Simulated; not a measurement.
With PBEsol in a plane-wave PAW code, SiBCN in the trigonal phase (R3m; B on 3a, N on 3a, Si on 3a, C on 3a) relaxes to a = 2.830 Å, c = 13.926 Å. B has 4 nearest neighbours from 1.68 Å (tetrahedral); N has 4 nearest neighbours from 1.73 Å (tetrahedral); Si has 4 nearest neighbours from 1.79 Å (tetrahedral); C has 4 nearest neighbours from 1.68 Å (tetrahedral). Against the elements it lies at -0.45 eV/atom, with no fitted shifts.

The Kohn–Sham gap is 0.14 eV (indirect). The valence maximum lies at Γ and the conduction minimum at F (3 equivalent valleys). HSE06 on the same cell gives 1.17 eV. The electron mass is 0.26, 0.31, 0.61 mₑ (principal values).

The relaxed-ion elastic constants in GPa are C11 = 632, C12 = 116, C13 = 92.3, C14 = -62.5, C33 = 552, C44 = 180. The elastic constants imply a Debye temperature near 1310 K. Perturbation theory gives ε∞ = 6.13 (xx = yy), 6.70 (zz). Letting the ions move raises it to ε0 = 10.3 (xx = yy), 12.1 (zz). Born charges are B +1.54, N -2.61, Si +3.13, C -2.06 e. Without the LO–TO term the highest mode at Γ lies at 973 cm⁻¹.

The start of the workflow was typed in or built on a structure type; neither database checked (COD, Materials Project) lists it. Its standing as an ambient phase is unchecked. The PBEsol relaxation kept the symmetry of its start; of distortions, only those at the zone centre were tested. The volume moved by -19 % from the start of the relaxation. The references are the lowest solids computed at this level, not always the standard phases (solids in place of the gases).

Potentials: the earlier of the program's two PAW sets. The files were generated under PBE; for other functionals the program regenerates the frozen cores, and for LDA and PBEsol the local potential too.
